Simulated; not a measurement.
# Eu7Al8Ge8: frames of a relaxation, V_Eu, charge +0, atoms relaxed at the host's cell

Level of theory: PBEsol, collinear spin, scalar-relativistic; plane waves to 420 eV (PAW set soft_2), k-mesh 3×3×3.

Positions in Å and forces in eV/Å; free energies count from the last frame.

```
23
Lattice="2.123 2.123 7.384 -8.493 0.000 0.000 0.000 -8.493 0.000" Properties=species:S:1:pos:R:3:forces:R:3 pbc="T T T" step=1 dE=1.104eV
Al   -2.094   -2.050    2.398    0.015   -0.245    0.450
Al   -6.332   -2.159    2.436   -0.078    0.462   -0.218
Al   -2.113   -6.399    2.413    0.039    0.253    0.134
Al   -6.350   -6.284    2.434    0.004   -1.165   -0.126
Al   -2.123   -4.246    6.130    0.021    0.042   -0.037
Al   -6.385   -4.229    6.136    0.034   -0.027    0.478
Al   -2.123    0.000    6.130    0.060   -0.025    0.096
Al   -6.376   -0.033    6.140    0.096    0.088   -0.042
Eu   -4.246    0.000    1.216   -0.142   -0.009    0.035
Eu    0.000   -4.246    1.216   -0.053   -0.013   -0.086
Eu   -4.246   -4.246    1.216    0.133    0.073   -0.098
Eu   -4.246   -2.123    4.908    0.075    0.048   -0.069
Eu    0.000   -2.123    4.908    0.049    0.042    0.026
Eu   -4.246   -6.370    4.908    0.028   -0.109   -0.038
Eu    0.000   -6.370    4.908    0.014   -0.079    0.041
Ge    0.030   -0.061    7.397   -0.453   -0.002   -0.529
Ge   -4.262   -0.021    7.360    0.276   -0.018    0.077
Ge   -0.049   -4.251    7.397    0.360    0.054   -0.448
Ge   -4.208   -4.233    7.365   -0.330    0.060   -0.045
Ge   -2.123   -4.246    3.686    0.036    0.176   -0.345
Ge   -6.370   -4.246    3.686   -0.078    0.180    0.229
Ge   -2.044    0.042    3.663   -0.055   -0.289    0.442
Ge   -6.323   -0.034    3.678   -0.051    0.503    0.074
```

```
23
Lattice="2.123 2.123 7.384 -8.493 0.000 0.000 0.000 -8.493 0.000" Properties=species:S:1:pos:R:3:forces:R:3 pbc="T T T" step=4 dE=0.667eV
Al   -1.948   -2.093    2.446    0.254    0.133   -0.126
Al   -6.532   -2.041    2.415   -0.226    0.024    0.132
Al   -1.905   -6.451    2.369    0.277   -0.118   -0.033
Al   -6.556   -6.475    2.405   -0.261    0.099    0.071
Al   -2.123   -4.155    6.086    0.018   -0.007   -0.035
Al   -6.350   -4.480    6.166   -0.019   -0.381   -0.048
Al   -2.117   -0.066    6.140    0.022   -0.017   -0.002
Al   -6.341    0.328    6.266   -0.019    0.351    0.068
Eu   -4.202   -0.007    1.202   -0.135    0.049    0.077
Eu    0.029   -4.245    1.154   -0.063    0.003   -0.080
Eu   -4.263   -4.268    1.290    0.105    0.049   -0.195
Eu   -4.326   -2.109    4.903    0.112    0.023   -0.025
Eu    0.083   -2.122    4.971   -0.062    0.029   -0.031
Eu   -4.179   -6.357    4.801   -0.051   -0.103    0.093
Eu   -0.045   -6.350    4.903    0.015   -0.088    0.042
Ge   -0.022   -0.039    7.370    0.104   -0.060    0.124
Ge   -4.191   -0.088    7.376   -0.091   -0.004    0.028
Ge   -0.012   -4.182    7.320   -0.062    0.021    0.145
Ge   -4.213   -4.194    7.344    0.047   -0.004   -0.025
Ge   -2.097   -4.273    3.612   -0.092    0.029    0.097
Ge   -6.372   -4.250    3.652    0.029   -0.051    0.012
Ge   -2.200   -0.018    3.726   -0.012    0.052   -0.161
Ge   -6.352    0.007    3.807    0.111   -0.029   -0.127
```

```
23
Lattice="2.123 2.123 7.384 -8.493 0.000 0.000 0.000 -8.493 0.000" Properties=species:S:1:pos:R:3:forces:R:3 pbc="T T T" step=10 dE=0.000eV
Al   -1.446   -1.973    2.415   -0.023   -0.011   -0.001
Al   -6.964   -1.970    2.442    0.006   -0.020   -0.013
Al   -1.489   -6.571    2.333   -0.017   -0.002    0.000
Al   -6.947   -6.558    2.343   -0.002    0.006   -0.006
Al   -2.128   -4.521    6.079   -0.001   -0.001   -0.003
Al   -6.354   -4.805    6.217   -0.008   -0.003   -0.002
Al   -2.134    0.319    6.194   -0.005   -0.015    0.000
Al   -6.329    0.697    6.365   -0.004   -0.001    0.016
Eu   -4.260    0.006    1.352    0.009    0.010    0.011
Eu    0.014   -4.253    1.021    0.006    0.004   -0.003
Eu   -4.252   -4.243    1.236    0.005    0.000    0.003
Eu   -4.271   -2.147    4.861    0.011    0.003   -0.004
Eu    0.036   -2.145    5.097   -0.002   -0.001    0.012
Eu   -4.208   -6.344    4.620    0.000    0.003    0.007
Eu   -0.033   -6.366    4.904    0.007   -0.003   -0.008
Ge   -0.010   -0.075    7.406    0.014    0.000   -0.007
Ge   -4.219   -0.148    7.402   -0.006   -0.006    0.003
Ge   -0.037   -4.182    7.357    0.009    0.011   -0.007
Ge   -4.213   -4.105    7.308   -0.004    0.010    0.016
Ge   -2.105   -4.251    3.565   -0.001   -0.001   -0.004
Ge   -6.383   -4.279    3.626    0.004    0.009   -0.001
Ge   -2.217   -0.029    3.750   -0.001    0.011   -0.012
Ge   -6.283    0.015    3.834    0.003   -0.003    0.002
```

Caveats: 4f shell without a U, which puts 4f levels too near the Fermi level; open f or d shells may hold a state above the lowest.

Wall times: PBEsol single point (24 atoms), 1.8 min; PBEsol cell relaxation (6 atoms), 2.9 min; PBEsol relaxation (23 atoms), 24 min. They ran on 8 threads of Arm Neoverse V1. Launch command: `dft run input.yaml --threads 8 --pin off --max-ram 14336MiB --backend cpu --events-out ev --progress --plain --runs-dir out`. This isn't a like-for-like benchmark. The machines were shared, and the program was a development build.
